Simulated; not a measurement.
With plane-wave PAW PBEsol, Li in the hcp (Mg type) structure (P6_3/mmc) relaxes to a = 3.053 Å, c = 5.003 Å. Li has 12 nearest neighbours from 3.05 Å (anticuboctahedral).

Electronic character: metallic (no gap).

The bulk modulus is 13.7 GPa. The relaxed-ion elastic constants in GPa are C11 = 21.5, C12 = 13.1, C13 = 6.3, C33 = 28.7, C44 = 4.9. The elastic constants imply a Debye temperature near 380 K. The highest mode at Γ lies at 39.6 meV.

The first step of the workflow began from a Materials Project structure, measured or hypothetical; the Crystallography Open Database files this formula in space group No. 194, but the cells were not matched. It is not the phase usual at ambient conditions (space group No. 229). The cell was relaxed with PBEsol under the symmetry of its start; of distortions, only those at the zone centre were tested. As this level gives no gap, shear constants depend on the k-mesh and smearing (Fermi–Dirac, 0.1 eV here). Axis ratios of metals converge slowly with the k-mesh, so a and c are less sure than the volume.

Potentials: the earlier of the program's two PAW sets. The files were generated under PBE; for other functionals the program regenerates the frozen cores, and for LDA and PBEsol the local potential too.
